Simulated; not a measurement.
## How far is this LiW6S from the hull?

Computed with DFT PBE, scalar-relativistic, plane waves, PAW. Settings: cutoff 420 eV, Γ-centred meshes spaced at most about 0.3 Å⁻¹, and about 0.25 Å⁻¹ or finer for metals (2π included), Gaussian smearing. No spin polarisation.

The zero of energy is the elements' standard structures at the same level; no fitted shifts are applied.

Temperature and zero-point effects are left out. No dispersion correction is applied, so the spacing and binding between layers, chains or molecules are poorly described (WS2 P6_3/mmc). These runs have no spin–orbit coupling, which can matter for W. A magnetic state wasn't ruled out in cells without spin, among them LiW6S Pm-3m. The reference form of S is held partly by dispersion forces, which this level lacks.

The competitors are the elements and 4 reference phases of this chemical system (from databases or known types: Li2S, Li2WS4, LiS2, WS2), relaxed at the same level; other known phases may be missing.

The candidate was reached from: random cell.

```
Li W S
1.0
     5.16069    0.00000    0.00000
     0.00000    5.16069    0.00000
     0.00000    0.00000    5.16069
Li W S
1 6 1
Direct
  0.50000 0.50000 0.50000
  0.00000 0.50000 0.50000
  0.50000 0.00000 0.50000
  0.50000 0.50000 0.00000
  0.50000 0.00000 0.00000
  0.00000 0.50000 0.00000
  0.00000 0.00000 0.50000
  0.00000 0.00000 0.00000
```

The lowest competing mixture at this composition:

| phase | space group | source | share of atoms | ΔE_f (eV/atom) |
| --- | --- | --- | --- | --- |
| W | - | element | 0.7188 | 0.000 |
| Li2S | Fm-3m (No. 225) | COD | 0.1875 | -1.358 |
| WS2 | P6_3/mmc (No. 194) | Materials Project | 0.0938 | -0.833 |

Question: What are the hull's energy here, the candidate's formation energy and its margin?

Answer: The hull lies at -0.333 eV/atom, the weighted sum of the last column. The candidate has 1.394 eV/atom, which is 1.73 eV/atom above it. The candidate matches no cell in the subsets of the Crystallography Open Database and the Materials Project at hand. A phase this far over the hull is unlikely to be made.
